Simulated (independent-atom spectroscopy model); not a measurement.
# CeTe₂: photoelectron survey

Material: CeTe₂, density 7.046 g/cm³ (from a cell in the Crystallography Open Database). Simulated without chemical shifts from Dirac-Slater cross sections, dipole angular factors and TPP-2M paths; analyser transmission is flat. The TPP-2M gap parameter is set to 0, which shortens the paths if the solid is an insulator. Listed are full shells bound by more than 14 eV, with kinetic energy above 150 eV and area above 1 % of the strongest (a doublet is listed only if both partners pass the cuts on binding and kinetic energy, and then whole if its stronger partner passes 1 %); Auger lines and the 2s levels of N, O and F are left out, and shallow levels are bands in real solids.

Conditions: photon energy 1486.7 eV, 54.7° between source and analyser.

Peaks as binding energy (eV) (assignment, relative intensity): 17.0 (Ce 5p3/2, 1.9), 19.8 (Ce 5p1/2, 0.97), 40.4 (Te 4d5/2, 17.0), 41.9 (Te 4d3/2, 11.8), 103.3 (Te 4p, 23.8), 109.0 (Ce 4d, 27.0), 169.4 (Te 4s, 6.7), 206.5 (Ce 4p3/2, 11.0), 223.2 (Ce 4p1/2, 5.3), 291.0 (Ce 4s, 4.3), 573.0 (Te 3d5/2, 100.0), 583.4 (Te 3d3/2, 68.6), 820.8 (Te 3p3/2, 46.3), 870.8 (Te 3p1/2, 21.0), 883.8 (Ce 3d5/2, 61.9), 902.4 (Ce 3d3/2, 41.9), 1006.0 (Te 3s, 12.7), 1187.0 (Ce 3p3/2, 16.6), 1274.0 (Ce 3p1/2, 6.1).
